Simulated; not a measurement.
A relaxed structure of CdTe. Method: r2SCAN (plane waves to 500 eV, PAW, scalar-relativistic).

```xyz
2
Lattice="3.6909 0.0000 0.0000 0.0000 3.6909 0.0000 0.0000 0.0000 3.9346" Properties=species:S:1:pos:R:3 pbc="T T T"
Cd     1.8455     1.8455     1.9673
Te     0.0000     0.0000     0.0000
```

### Question
Find the space group and the Wyckoff positions (tolerance 0.01 Å).

### Answer
Space group P4/mmm (No. 123); a = 3.6909 Å, b = 3.6909 Å, c = 3.9346 Å, α = 90.00°, β = 90.00°, γ = 90.00°

| atom | site | symmetry | x | y | z |
|---|---|---|---|---|---|
| Cd | 1d | 4/mmm | 0.5000 | 0.5000 | 0.5000 |
| Te | 1a | 4/mmm | 0.0000 | 0.0000 | 0.0000 |

### Question
Give the shortest distances between elements (the closest pairs, up to four, under 3.6 Å).

### Answer
Cd–Te 3.27 Å.

The volume per atom is 26.80 Å³. The density is 7.44 g/cm³ and the band gap comes out as zero (metallic). The density of states at the Fermi level is about 0.68 states/eV/atom (0.05 eV Fermi–Dirac broadening, 13×13×12 k-mesh).

No spin polarisation in the result.

The run could not lose the symmetry of its start.

All atoms sit on sites fixed by symmetry, so only the cell could relax.

The first start was generated by placing the elements on the sites of a structure type. Materials Project lists a structure of CdTe in the same space group, P4/mmm (No. 123); the sites were not compared with it, nor with measured phases. Known forms of CdTe include space group No. 216.
